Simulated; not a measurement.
Sc$_{2}$Si$_{2}$O$_{7}$ in space group C2/m (No. 12; Pearson symbol mS22) under volume change, the unnamed program at the PBEsol level (PAW), shape and atoms relaxed at each volume.

```
V (Å³/atom)  E − E(relaxed) (meV/atom)  P (GPa)  gap on the k-mesh (eV)
-----------  -------------------------  -------  ----------------------
10.422                            52.6    16.97                    4.78
10.766                            22.8    10.94                    4.68
11.109                             5.5     5.22                    4.56
11.453                             0.0     0.00                    4.43
11.797                             5.1    -4.64                    4.29
12.140                            19.5    -8.69                    4.16
12.484                            42.0   -12.19                    4.04
```

Task: What does a third-order Birch–Murnaghan fit give for V₀, B₀ and B′?

Result: V₀ = 11.46 Å³/atom, B₀ = 161 GPa, B′ = 2.6.

Task: Roughly how does the gap respond to pressure, if one straight line in ln V is fitted through all seven volumes and B₀ is used for the conversion?

Result: dE_g/d ln V ≈ -4.2 eV, so dE_g/dP = −(dE_g/d ln V)/B₀ ≈ 26 meV/GPa (for the gap sampled on this mesh).

The workflow started from a Materials Project entry (that database holds measured and hypothetical structures alike); the Crystallography Open Database files this formula in space group No. 12, but the cells were not matched. Its standing as an ambient phase is unchecked. Symmetry was held in the PBEsol relaxation; its stability against distortions is not shown here. No spin polarisation was allowed.

Potentials: the later of the program's two PAW sets.
